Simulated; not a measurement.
# antifluorite-structured Pa2Ge

The computed numbers are results of PBEsol, scalar-relativistic (collinear spin) in a plane-wave PAW code at 420 eV, Γ-centred 8×8×8 mesh, 0.05 eV Gaussian smearing; PAW files: the program's generated set soft_2.

```yaml
crystal:
  lattice:
    - [0.00000, 3.32941, 3.32941]
    - [3.32941, 0.00000, 3.32941]
    - [3.32941, 3.32941, 0.00000]
  atoms:
    - { symbol: Pa, position: [0.25000, 0.25000, 0.25000] }
    - { symbol: Pa, position: [0.75000, 0.75000, 0.75000] }
    - { symbol: Ge, position: [0.00000, 0.00000, 0.00000] }
```

The cell came from substitution into a structure type; whether the compound takes it is for experiment to say.

Magnetic state: non-magnetic, site spin moments none.

Cell and atoms are those of this level's equilibrium.

The cell has space group Fm-3m (read at 0.01 Å). In it the stress is 0.00, 0.00, 0.00, 0.00, 0.00, 0.00 GPa and the largest force component 0.000 eV/Å. Each change below starts from this cell, without further relaxation. Stress is in GPa, positive in compression, in the order xx, yy, zz, yz, xz, xy; energies are counted from the cell above and are free energies with the smearing's entropy, which match forces and stress in a metal.

Problem. What happens when atom 3 (Ge) is moved by 0.02 Å along y?

Solution. The energy changes by 2.1 meV per cell, and the force on it along the shift is -0.205 eV/Å (−F/u = 10.25 eV/Å²). Stress: 0.01, 0.00, 0.01, 0.00, 0.00, 0.00.
| atom | Fx (eV/Å) | Fy | Fz |
| --- | --- | --- | --- |
| Pa1 | 0.000 | 0.103 | 0.000 |
| Pa2 | 0.000 | 0.103 | 0.000 |
| Ge3 | 0.000 | -0.205 | 0.000 |
In a harmonic crystal the energy would rise by −½F·u = ½ × 10.25 × 0.02² eV = 2.0 meV, which matches.

Problem. What stress follows from an engineering strain of -1 % in zz, atoms carried along?

Solution. 1.08, 1.08, 0.86, 0.00, 0.00, 0.00 GPa; the energy changes by 1.9 meV per cell.
The stress across the strain changes more than along it (C12 over C11 with clamped atoms), which a stable cubic crystal can't show: the cell is unstable or the mesh too coarse.
The change of the stress over the strain gives a clamped-atom stiffness of about 86 GPa for this component, a secant value that lies under the elastic constant in tension and over it in compression, by several per cent for each per cent of strain.
In a harmonic crystal the energy would rise by V(½Cε² − σ₀ε), with σ₀ the stress of the unstrained cell, = 2.0 meV, close to the run's value; the rest has the sign of the anharmonic part, which a secant stiffness overstates.

Spin–orbit coupling, which matters for such heavy elements, is left out. The starting moments died out; a magnetic state reached from other starts isn't excluded.

Run times: 3 timed runs behind this (inputs of 3 atoms) needed 10 to 13 s of wall time each, on 4 threads (processor not recorded). The program was a development build.
